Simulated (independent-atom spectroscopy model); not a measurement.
# Ion backscattering of KTiCl₃

Material: KTiCl₃, density 2.475 g/cm³ (from a DFT-relaxed cell). Calculated for a thin film: kinematic factor at the mean atomic weight, Rutherford cross section in the laboratory frame with L'Ecuyer screening, area = atoms × cross section. Energy loss, isotope splitting and nuclear resonances are left out, resolution is ideal, and atoms about as light as the ion give no peak.

Conditions: 1.5 MeV ⁴He ions, scattering angle 120°.

```tsv
energy (keV)	assignment	relative intensity	kinematic factor	cross section (b/sr)
1067	Cl	100.0	0.7115	1.16
1102	K	41.7	0.7347	1.46
1166	Ti	56.1	0.7776	1.96
```
